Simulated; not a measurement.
ZrTa (rock salt, Fm-3m) under volume change, plane-wave PAW r²SCAN, scaled uniformly.

```json
[
 {"V (Å³/atom)": "20.434", "E − E(relaxed) (meV/atom)": "61.7", "P (GPa)": "10.57"},
 {"V (Å³/atom)": "21.108", "E − E(relaxed) (meV/atom)": "26.0", "P (GPa)": "6.51"},
 {"V (Å³/atom)": "21.782", "E − E(relaxed) (meV/atom)": "…", "P (GPa)": "…"},
 {"V (Å³/atom)": "22.455", "E − E(relaxed) (meV/atom)": "0.0", "P (GPa)": "0.00"},
 {"V (Å³/atom)": "23.129", "E − E(relaxed) (meV/atom)": "…", "P (GPa)": "…"},
 {"V (Å³/atom)": "23.803", "E − E(relaxed) (meV/atom)": "21.7", "P (GPa)": "-4.97"},
 {"V (Å³/atom)": "24.476", "E − E(relaxed) (meV/atom)": "47.1", "P (GPa)": "-7.06"}
]
```

### Question
Complete the blanks.

### Answer

- 23.129, E − E(relaxed) (meV/atom): 5.6
- 23.129, P (GPa): -2.63
- 21.782, E − E(relaxed) (meV/atom): 6.2
- 21.782, P (GPa): 3.01

### Question
What does a third-order Birch–Murnaghan fit give for V₀, B₀ and B′?

### Answer
V₀ = 22.45 Å³/atom, B₀ = 94.9 GPa, B′ = 3.5.

The start of the workflow was typed in or built on a structure type; neither database checked (COD, Materials Project) lists it. Its standing as an ambient phase is unchecked. The r²SCAN relaxation kept the symmetry of its start. At this level the phase is mechanically unstable. No spin polarisation was allowed. Its formation energy is positive at this level. Scalar-relativistic: spin–orbit coupling is off unless named, which matters more the heavier the elements.

Potentials: the earlier of the program's two PAW sets. The files were generated under PBE; for other functionals the program regenerates the frozen cores, and for LDA and PBEsol the local potential too.
